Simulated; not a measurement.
One crystal and one scan (energy against volume) at two levels, PBE (plane waves to 420 eV, PAW, scalar-relativistic) and PBEsol (plane waves to 420 eV, PAW, scalar-relativistic), each from its own relaxed cell and on its own mesh. The cell shown is that of PBE.

hypothetical WSe$_{2}$ (rutile)

```xyz
6
Lattice="6.2064 0.0000 0.0000 0.0000 6.2064 0.0000 0.0000 0.0000 3.3844" Properties=species:S:1:pos:R:3 pbc="T T T"
W      3.1032     3.1032     1.6922
W      0.0000     0.0000     0.0000
Se     4.8804     4.8804     1.6922
Se     1.7772     4.4292     0.0000
Se     4.4292     1.7772     0.0000
Se     1.3260     1.3260     1.6922
```

Equation-of-state scan: isotropic scaling of the cell above, V₀ being its volume. The atoms relax within the cell's symmetry.

Energies are smeared free energies. Spin-orbit coupling is left out, though W is heavy. WSe2 is run without spin polarisation. WSe2 was placed on the rutile prototype; in this space group it isn't among the measured cells at hand, so it is a hypothetical phase, unless it forms under other conditions; the measured ambient cells at hand have space group No. 194. WSe2 was relaxed with its symmetry unable to fall. With the shape held, the modulus is that of even scaling; a crystal free to change shape is softer. Percentages come from the unrounded values. Both scans cover V/V₀ from 0.840 to 1.160.

```json
[
 {"quantity": "Lattice constant a (Å)", "PBE": "6.206", "PBEsol": "6.151", "PBE − PBEsol": "+0.055 (+0.9 %)"},
 {"quantity": "Lattice constant c (Å)", "PBE": "3.384", "PBEsol": "3.311", "PBE − PBEsol": "+0.073 (+2.2 %)"},
 {"quantity": "Relaxed volume (Å³/atom)", "PBE": "21.73", "PBEsol": "20.88", "PBE − PBEsol": "+0.85 (+4.1 %)"},
 {"quantity": "Pressure at the smallest volume (GPa)", "PBE": "30.2", "PBEsol": "33.9", "PBE − PBEsol": "-3.7 (-11 %)"},
 {"quantity": "Energy cost of the largest compression (meV/atom)", "PBE": "277", "PBEsol": "299", "PBE − PBEsol": "-22 (-7 %)"},
 {"quantity": "Energy cost of the largest expansion (meV/atom)", "PBE": "138", "PBEsol": "154", "PBE − PBEsol": "-16 (-10 %)"},
 {"quantity": "Bulk modulus at fixed cell shape B₀ (third-order Birch-Murnaghan fit) (GPa)", "PBE": "109.6", "PBEsol": "125.2", "PBE − PBEsol": "-15.6 (-12 %)"},
 {"quantity": "Pressure derivative B₀′ (fit)", "PBE": "5.4", "PBEsol": "5.2", "PBE − PBEsol": "+0.2 (+5 %)"},
 {"quantity": "Pressure for 5 % compression (fit) (GPa)", "PBE": "6.5", "PBEsol": "7.3", "PBE − PBEsol": "-0.8 (-12 %)"}
]
```

PBE gives the higher value for: lattice constant a; lattice constant c; relaxed volume. PBE gives the lower value for: pressure at the smallest volume; energy cost of the largest compression; energy cost of the largest expansion; bulk modulus at fixed cell shape B₀; pressure for 5 % compression.

ΔE (meV/atom), each from the relaxed starting cell of its own level:

```csv
V/V₀,PBE,PBEsol
0.840,277,299
0.872,165,178
0.904,86,94
0.936,36,39
0.968,8,9
1.000,0,0
1.032,7,8
1.064,27,30
1.096,57,63
1.128,95,105
1.160,138,154
```

(A scan under strain: stresses follow from slopes of the energy per volume, elastic moduli from its curvatures.)
